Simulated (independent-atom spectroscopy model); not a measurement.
# X-ray fluorescence of Ba₄CoRe₂O₁₂

Material: Ba₄CoRe₂O₁₂, density 7.348 g/cm³ (from a DFT-relaxed cell). Calculated with the Sherman equation for a thick sample under monochromatic light: primary fluorescence only, ideal detector. Only a fixed set of main lines is modelled (Kα, Kβ; from Sc Lℓ, Lη, Lα, Lβ1-4,6,15, Lγ1-3; from Gd Mα and Mβ, which are rough), and Siegbahn partners within 80 eV are merged at their weighted mean. Lines under 1 keV or 0.3 % are left out.

Conditions: 30 keV photons, incidence 45°, take-off 45° from the surface.

```
energy (keV)  assignment  relative intensity  depth (μm)
       1.837    Re Mα1,2                 2.7        0.49
       1.901       Re Mβ                0.87        0.46
       3.954       Ba Lℓ                0.41         1.7
       4.465    Ba Lα1,2                14.2         2.3
       4.827      Ba Lβ1                10.5         2.7
       4.897    Ba Lβ3,4                 8.9         2.8
       5.157   Ba Lβ2,15                 3.2         3.2
       5.531      Ba Lγ1                 1.4         2.3
       5.804    Ba Lγ2,3                 1.5         2.1
       6.925    Co Kα1,2                18.6         3.0
       7.604       Re Lℓ                 3.7         3.7
       7.649    Co Kβ1,3                 3.2         3.8
       8.646    Re Lα1,2               100.0         4.8
       9.027       Re Lη                 1.9         5.3
       9.845      Re Lβ4                15.8         6.5
       9.910      Re Lβ6                 1.6         6.6
      10.010      Re Lβ1                93.7         6.8
      10.159      Re Lβ3                21.0         7.0
      10.274   Re Lβ2,15                27.0         7.2
      11.685      Re Lγ1                19.1         7.3
      12.050    Re Lγ2,3                 9.5         6.9
```

The depth is the 1/e sampling depth of each line in this geometry.

No peak is listed for O: its lines are not excited, lie outside the range or fall under the cut.
